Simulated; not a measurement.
## LiNbO$_{3}$: work and stress of cleavage

Level of theory: DFT LDA, scalar-relativistic, plane waves, PAW. Settings: plane waves to 420 eV, k-mesh 5×5×3 (Γ-centred), Gaussian smearing 0.05 eV. No spin polarisation. Energies are free energies at this smearing, counted from the undisturbed cell; pressure is positive in compression.

Reference structure (relaxed at this level; this form isn't the usual structure):

```
CELL_PARAMETERS angstrom
-5.14568 0.00000 0.00000
-2.57284 -4.45629 0.00000
-2.57284 -1.48543 9.23959
ATOMIC_POSITIONS crystal
Li 0.32164 0.32164 0.78507
Li 0.82164 0.82164 0.28507
Li 0.17836 0.17836 0.21493
Li 0.67836 0.67836 0.71493
Nb 0.42794 0.42794 0.46617
Nb 0.92794 0.92794 0.96617
Nb 0.07206 0.07206 0.53383
Nb 0.57206 0.57206 0.03383
O 0.58809 0.85170 0.11832
O 0.08809 0.35170 0.61832
O 0.19190 0.58809 0.11832
O 0.69190 0.08809 0.61832
O 0.85170 0.19190 0.11832
O 0.35170 0.69190 0.61832
O 0.91191 0.64830 0.88168
O 0.41191 0.14830 0.38168
O 0.30810 0.91191 0.88168
O 0.80810 0.41191 0.38168
O 0.64830 0.30810 0.88168
O 0.14830 0.80810 0.38168
```

The cut lies on the cell's a–b face, a (0 0 -1) plane (indices in the standard cell, whose axes needn't be the Cartesian ones shown) of area 22.93 Å², between layers 0.63 Å apart. Vector c is lengthened by d along the normal with the atoms' Cartesian places fixed: one unrelaxed cut a cell. The traction is positive where the two halves pull on each other.

| d (Å) | energy (J/m²) | traction (GPa) |
| --- | --- | --- |
| -0.30 | 1.23 | -91.1 |
| -0.15 | 0.27 | -38.7 |
| 0.00 | 0.00 | 0.0 |
| 0.25 | 0.52 | 36.0 |
| 0.50 | 1.59 | 46.6 |
| 0.75 | 2.74 | 44.6 |
| 1.00 | 3.78 | 38.1 |
| 1.50 | 5.32 | 23.9 |
| 2.00 | 6.24 | 13.6 |
| 3.00 | 7.02 | 3.8 |
| 4.50 | 7.27 | 0.5 |
| 6.00 | 7.30 | 0.1 |

**Question.** What are the work of separation and the cleavage stress, and do they fit the universal binding curve?

**Answer.** The energy levels off near W ≈ 7.30 J/m² (the traction is down to 0.1 GPa), the energy of the two unrelaxed faces, 3.65 J/m² each on average. The largest sampled traction is 46.6 GPa at d = 0.50 Å, and a parabola through it and its two neighbours peaks at σ_max ≈ 47.4 GPa, d ≈ 0.59 Å. The curve E = W[1 − (1 + d/ℓ)exp(−d/ℓ)] peaks in traction at d = ℓ with σ_max = W/(eℓ); with 1 J/m² per Å = 10 GPa this W and σ_max give ℓ = 0.57 Å. A parabola through that curve at the same three d peaks at 0.59 Å, against 0.59 Å here, a fair fit. Real crystals break at far lower stress, because cracks concentrate it, and on the plane of lowest W, which needn't be this one.

The cut is rigid; relaxing the faces lowers these energies and usually the stresses.

Cost: 12 runs of about 11 core-minutes in all, on Oxide Virtual Turin-like Processor (Zen 5) (shared hosts).